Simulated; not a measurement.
LaLuO3:
```yaml
crystal:
  lattice:
    - [4.19302, 0.00000, 0.00000]
    - [0.00000, 4.19302, 0.00000]
    - [0.00000, 0.00000, 4.19302]
  atoms:
    - { symbol: La, position: [0.00000, 0.00000, 0.00000] }
    - { symbol: Lu, position: [0.50000, 0.50000, 0.50000] }
    - { symbol: O, position: [0.00000, 0.50000, 0.50000] }
    - { symbol: O, position: [0.50000, 0.50000, 0.00000] }
    - { symbol: O, position: [0.50000, 0.00000, 0.50000] }
```

Relaxed with PBEsol. Special points in fractions of this cell's reciprocal vectors: Γ (0.000, 0.000, 0.000); X (0.000, 0.500, 0.000); M (0.500, 0.500, 0.000); R (0.500, 0.500, 0.500).

**Question.** List the band energies nearest the valence-band maximum at these points for PBEsol in a plane-wave PAW code.

**Answer.** In eV from the valence-band maximum; about four levels below and three above (degenerate sets whole), none deeper than 8.9 eV; points with the same levels are listed once.

```json
[
 {"k": "Γ", "below": "-1.08 -1.08 -1.08 0.00 0.00 0.00", "above": "1.43 1.43 1.71"},
 {"k": "X", "below": "-1.23 -1.20 -0.15 -0.15", "above": "1.55 1.56 1.69"},
 {"k": "M", "below": "-1.36 -1.12 -1.12 -0.48", "above": "1.58 1.58 1.74 1.74"},
 {"k": "R", "below": "-1.45 -1.45 -1.45 -1.32 -1.32 -1.32", "above": "1.63 1.63 1.63"}
]
```

Space group Pm-3m (cubic perovskite). A made-up cell: these elements were put on the sites of a structure type; neither database checked (COD, Materials Project) lists it. Whether it is the stable phase at ambient conditions was not checked. The PBEsol relaxation kept the symmetry of its start. At this level the phase is dynamically unstable (imaginary phonons). Scalar-relativistic: spin–orbit coupling is off unless named, which matters more the heavier the elements.

Potentials: the earlier of the program's two PAW sets. The files were generated under PBE; for other functionals the program regenerates the frozen cores, and for LDA and PBEsol the local potential too.
